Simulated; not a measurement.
Input:

Input:
```yaml
crystal:
  lattice:
    - [2.605519851, 0.0, 0.0]
    - [-1.3027599255, 2.256446381, 0.0]
    - [0.0, 0.0, 2.8007714153]
  atoms:
    - { symbol: C, position: [0.5, 0.0, 0.0] }
    - { symbol: C, position: [0.0, 0.5, 0.6666666667] }
    - { symbol: C, position: [0.5, 0.5, 0.3333333333] }
kpoints:
  mp_grid: { grid: [12, 12, 10] }
  band_path:
    path:
      - [[0.0, 0.0, 0.0], [0.5, 0.0, 0.0], [0.3333333333, 0.3333333333, 0.0], [0.0, 0.0, 0.0], [0.0, 0.0, 0.5], [0.5, 0.0, 0.5], [0.3333333333, 0.3333333333, 0.5], [0.0, 0.0, 0.5]]  # Γ-M-K-Γ-A-L-H-A
      - [[0.5, 0.0, 0.5], [0.5, 0.0, 0.0]]  # L-M
      - [[0.3333333333, 0.3333333333, 0.5], [0.3333333333, 0.3333333333, 0.0]]  # H-K
      - [VBM, CBM]
    npoints: 12
basis: { xc_grid: 2 }
hamiltonian:
  xc: pbe
  pseudopotentials: { paw: { folder: ./paw }, kind: paw }
scf:
  n_extra_bands: 8
  convergence: { dr2_threshold: 0.0000000001 }
  occupations: { method: fixed }
checkpoint: { write: static.run }
output:
  forces: true
  stress: true
  eigenvalues: true
  cutoff_correction: 700 eV
  dos:
    e_range: [-15.0, 12.0]
    de: 0.05
    nscf_kmesh: { grid: [18, 18, 15] }
    projected: { site_lists: { cell: [C] } }
```

Output (shortened):

```
Pseudopotential: C, paw, valence charge 4
Functional definition: PBE
Crystal: 3 atoms, lattice volume = 16.466 Å³
Basis set: ecut = 420 eV, 327 PW (Γ), exchange–correlation on 36×36×40 points (8 copies of the dense FFT grid, shifted against one another)
Bands: 14, of which v1, the nominal top of the filled ones, is band 6 counted from 1 (5 counted from 0)
Symmetry: 12 space group operations
Space group: P6222 (ITA 180), of the structure as read, at distance tolerance 2.5e-5 Å
k-points: 114 of 1440 (time reversal used)
SCF iter   1: F=—  HF=-749.423796 eV  |F-HF|=—  |Δ(HF+E_count)|=         —  Δρ=1.18e-1  dr2=1.29e0  ethr=3.10e-3  ⟨swp⟩=4.0  Hψ=7102  notcnv=0  defer=659
preconditioner: auto → none
SCF iter   2: F=—  HF=-749.104655 eV  |F-HF|=—  |Δ(HF+E_count)|=   3.19e-1  Δρ=5.12e-2  dr2=2.11e-1  ethr=3.10e-3  ⟨swp⟩=3.0  Hψ=3292  notcnv=0  defer=660
SCF iter   3: F=—  HF=-749.070696 eV  |F-HF|=—  |Δ(HF+E_count)|=   3.40e-2  Δρ=4.70e-3  dr2=1.19e-3  ethr=1.75e-3  ⟨swp⟩=3.0  Hψ=2248  notcnv=0  defer=682
SCF iter   4: F=—  HF=-749.070910 eV  |F-HF|=—  |Δ(HF+E_count)|=   2.14e-4  Δρ=1.96e-4  dr2=2.00e-6  ethr=9.94e-6  ⟨swp⟩=2.0  Hψ=1569  notcnv=0  defer=682
SCF iter   5: F=—  HF=-749.070904 eV  |F-HF|=—  |Δ(HF+E_count)|=   6.14e-6  Δρ=3.93e-5  dr2=5.15e-8  ethr=1.66e-8  ⟨swp⟩=2.0  Hψ=2023  notcnv=0  defer=362
SCF iter   6: F=—  HF=-749.070904 eV  |F-HF|=—  |Δ(HF+E_count)|=   1.91e-7  Δρ=3.17e-6  dr2=8.65e-10  ethr=4.29e-10  ⟨swp⟩=2.8  Hψ=2271  notcnv=0  defer=259
SCF iter   7: F=-749.070904 eV  HF=-749.070904 eV  |F-HF|=1.14e-12  |Δ(HF+E_count)|=  9.79e-11  Δρ=3.74e-7  dr2=1.13e-11  ethr=1.00e-12  ⟨swp⟩=9.0  Hψ=7943  notcnv=0
SCF 1 converged in 7 iterations: F = -749.070904 eV  dr2 = 1.13e-11
NSCF: frozen V_eff on 28 k-points
NSCF: frozen V_eff on 28 k-points
NSCF: frozen V_eff on 28 k-points
NSCF: frozen V_eff on 28 k-points
NSCF: frozen V_eff on 3 k-points
NSCF: frozen V_eff on 15 k-points
NSCF: frozen V_eff on 8 k-points
NSCF: frozen V_eff on 8 k-points
NSCF: frozen V_eff on 8 k-points
NSCF: frozen V_eff on 8 k-points
NSCF: frozen V_eff on 5 k-points
NSCF: frozen V_eff on 124 k-points
NSCF: frozen V_eff on 296 k-points
SCF converged after 7 iterations
Free energy (F): -749.070904 eV
Harris-Foulkes:  -749.070904 eV  (|F-HF|=1.14e-12)
Internal energy: -749.070904 eV  (E = F + TS)
E sigma→0 (E₀):  -749.070904 eV
Estimated correction to a cutoff of 700 eV: -0.005553 eV
Fermi energy:    14.671565 eV
--- Per-component energies (eV) ---
  E_band       = 64.350806
  E_kinetic    = 264.149439
  E_local      = -126.330752  (includes V_loc(G=0)·N_el)
  E_nonlocal   = 69.495955
  E_hartree    = 27.296855
  E_xc         = -142.078291
  E_vxc        = -175.493579  (∫ρ·V_xc dr)
  E_paw        = -299.038589  (= ΣΔE_a)
  E_vpaw       = -22.063997  (= ΣTr[D̂ρ^β])
  E_aug_tail   = 0.000052  (compensation charges beyond the density's cutoff)
  E_ewald      = -542.565574
  E_smearing   =  0.000000  (= −TS)
  E_closure    =  0.000000  (closes the sum)
  Σ components = -749.070904   (vs F -749.070904, Δ=0.00e0)
  [band-id]    e_kinetic+e_local+e_nonlocal+2·e_hartree+e_vxc+e_vpaw+e_augmentation_tail = 64.350830   (vs E_band 64.350806, Δ=2.39e-5)
--- Forces (eV/Å), atoms counted from 1 ---
  atom   1  C      0.00000000     0.00000000     0.00000000
  atom   2  C      0.00000000     0.00000000     0.00000000
  atom   3  C      0.00000000     0.00000000     0.00000000
  max |Σ_I F_I| component: 2.31e-16 eV/Å
--- Stress (GPa, compression-positive) ---
       -0.001543       0.000000       0.000000
        0.000000      -0.001543       0.000000
        0.000000       0.000000      -0.011512
  P = ⅓ Tr σ = -0.0049 GPa (-0.049 kbar)
--- Band table (eV; the first three rows and the last of 114) ---
  k-point 0: bands = ["-7.7911", "6.6291", "6.6291", "8.0927", "12.7949", "12.7949", "21.4917", "21.4917", "24.0356", "24.3990", "24.3990", "25.5953", "27.7013", "32.9598"]
  k-point 1: bands = ["-7.6364", "4.1555", "8.2463", "9.0832", "12.7233", "12.9800", "21.1773", "22.0423", "22.3605", "23.8902", "25.1110", "26.1172", "27.9011", "31.6345"]
  k-point 2: bands = ["-7.1729", "1.7947", "8.7011", "11.3226", "12.7691", "13.1862", "20.4696", "21.0939", "22.7401", "23.5080", "23.8886", "27.0264", "28.4708", "30.8980"]
  k-point 113: bands = ["2.1793", "2.4943", "2.4943", "2.8104", "6.6305", "6.6305", "23.3894", "25.0801", "25.0801", "25.3220", "25.3220", "25.8637", "38.1352", "40.4551"]
```

Cost: about 7 core-seconds (a rough figure) on shared cores.

Space group P6_222. The start of the workflow was typed in or built on a structure type; neither database checked (COD, Materials Project) lists it. It is not the phase usual at ambient conditions (space group No. 194, 227). The PBE relaxation kept the symmetry of its start; whether a distortion lowers the energy is not shown.

Potentials: the earlier of the program's two PAW sets.

The program is a plane-wave DFT code.
